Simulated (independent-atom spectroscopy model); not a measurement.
Calculated by the mixture rule from the Elam, Ravel and Sieber tables (narrow beam). Densities come from database cells, mostly DFT-relaxed, and some compounds are hypothetical. Photon energy 10 keV.

**Question.** Which material comes closest to a target of 110 for μ/ρ (cm²/g)?
A. MgSc (2.473 g/cm³)
B. Hf₂Te₃ (8.762 g/cm³)
C. Sr₂NdMn₂O₇ (5.836 g/cm³)
D. EuSb₁₂Ru₄ (8.22 g/cm³)
E. Rb₃AlO₃ (4.036 g/cm³)
F. Mg₂BO₃F (2.982 g/cm³)

**Answer.** C. The values are Mg₂BO₃F 11.70; Rb₃AlO₃ 47.62; MgSc 71.97; Sr₂NdMn₂O₇ 113.5; EuSb₁₂Ru₄ 145.1; Hf₂Te₃ 188.7.
